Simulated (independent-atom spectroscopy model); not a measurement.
Microprobe k-ratios of H₆OF₄

Material: H₆OF₄, density 1.792 g/cm³ (from a DFT-relaxed cell). k-ratios are calculated against notional pure-element standards by Monte Carlo with 8000 tracks; absorption is included, secondary fluorescence is not, and H to Be give no line. Absorption of lines under 1 keV comes from tables that are poor there, so their k-ratios are uncertain by tens of per cent; lines near an edge of the matrix are ill-defined too.

Beam 15 keV at normal incidence, take-off angle 52.5°.

```tsv
line	mass share (%)	k-ratio	k / mass fraction	escaping fraction	mean depth (nm)
O Kα	16.3	0.148	0.91	0.68	1200
F Kα	77.5	0.475	0.61	0.54	1200
```

Run: 0.26 s of CPU time on 1 thread of Intel(R) Xeon(R) Processor @ 2.60GHz (shared host), peak memory 0.87 GiB. The time includes the standards where they had not yet been cached.
